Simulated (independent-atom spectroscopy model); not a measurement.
X-ray fluorescence of Nd₃AlC

Material: Nd₃AlC, density 5.905 g/cm³ (from a DFT-relaxed cell). Calculated with the Sherman equation for a thick sample under monochromatic light: primary fluorescence only, ideal detector. Only a fixed set of main lines is modelled (Kα, Kβ; from Sc Lℓ, Lη, Lα, Lβ1-4,6,15, Lγ1-3; from Gd Mα and Mβ, which are rough), and Siegbahn partners within 80 eV are merged at their weighted mean. Lines under 1 keV or 0.3 % are left out.

Conditions: 12 keV photons, incidence 60°, take-off 40° from the surface.

| energy (keV) | assignment | relative intensity | depth (μm) |
| --- | --- | --- | --- |
| 4.633 | Nd Lℓ | 3.2 | 2.4 |
| 5.146 | Nd Lη | 1.5 | 2.9 |
| 5.228 | Nd Lα1,2 | 100.0 | 3.0 |
| 5.722 | Nd Lβ1 | 66.8 | 3.6 |
| 5.723 | Nd Lβ4 | 10.0 | 3.6 |
| 5.829 | Nd Lβ3 | 15.3 | 3.7 |
| 5.893 | Nd Lβ6 | 1.1 | 3.8 |
| 6.090 | Nd Lβ2,15 | 21.5 | 4.0 |
| 6.604 | Nd Lγ1 | 7.1 | 2.2 |
| 6.894 | Nd Lγ2,3 | 3.1 | 1.9 |

The depth is the 1/e sampling depth of each line in this geometry.

No peak is listed for Al, C: its lines are not excited, lie outside the range or fall under the cut.
